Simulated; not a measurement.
# Cd3SeS2 and its competing phases

Theory: DFT PBE, scalar-relativistic, plane waves, PAW. All cells share a 420 eV cutoff and Γ-centred k meshes spaced at most about 0.3 Å⁻¹ (2π included). No spin polarisation.

Formation energies are uncorrected and refer to the elements' standard structures at the same level.

All energies are static (0 K, no zero-point motion). The reference forms of S and Se are held partly by dispersion forces, which this level lacks.

The competitors are the elements and 6 reference phases of this chemical system (from databases or known types: Cd2S, Cd2SeS, CdS, CdS2, CdSe, CdSe2), relaxed at the same level; other known phases may be missing.

The candidate was reached from: Se and S ordered on wurtzite sites.

```xyz
12
Lattice="4.2570 0.0000 0.0000 -2.1285 3.6867 0.0000 0.0000 0.0000 20.8231" Properties=species:S:1:pos:R:3 pbc="T T T"
Cd    2.1285    1.2289   20.8186
Cd    2.1285    1.2289    7.0383
Cd    2.1285    1.2289   13.7805
Cd    0.0000    2.4578    3.3690
Cd    0.0000    2.4578   10.4071
Cd    0.0000    2.4578   17.4498
Se    2.1285    1.2289   16.4662
Se    0.0000    2.4578    6.0546
S     2.1285    1.2289    2.5687
S     2.1285    1.2289    9.6058
S     0.0000    2.4578   12.9802
S     0.0000    2.4578   20.0174
```

The lowest competing mixture at this composition:

```
phase       space group             source  share of atoms  ΔE_f (eV/atom)
  CdS  P6_3mc (No. 186)                COD          0.6667          -0.660
 CdSe   F-43m (No. 216)  Materials Project          0.3333          -0.633
```

Question: What are the hull's energy here, the candidate's formation energy and its margin?

Answer: The hull lies at -0.651 eV/atom, the weighted sum of the last column. The candidate has -0.643 eV/atom, which is 8 meV/atom above it. The candidate matches no cell in the subsets of the Crystallography Open Database and the Materials Project at hand. That margin is within the range where metastable phases are often made. Whether it is a true minimum wasn't tested by phonons.
